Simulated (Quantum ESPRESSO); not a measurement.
```
GaSe
1.0
    3.74952     0.00000     0.00000
   -1.87476     3.24718     0.00000
    0.00000     0.00000    18.50000
Ga Se
2 2
Cartesian
  0.00000   0.00000  -1.21545
  0.00000   0.00000   1.21545
  1.87476   1.08239   2.38234
  1.87476   1.08239  -2.38234
```

The layer was cut from Materials Project entry mp-1943 and relaxed with PBEsol in a cell 18.5 Å high, with the Coulomb interaction truncated along z.

### Question
What does PBE (Quantum ESPRESSO, PseudoDojo norm-conserving, 86 Ry, scalar-relativistic) give for the electronic structure near the Fermi level?

### Answer
The PBE gap is indirect, 2.11 eV, from 73 % of the way from K to Γ to Γ; the smallest direct gap is 2.22 eV. Another valence extremum on the path lies within 0.02 eV, too close to call. The valence-band maximum lies 5.78 eV below the vacuum level. Spin-orbit splittings are left out.
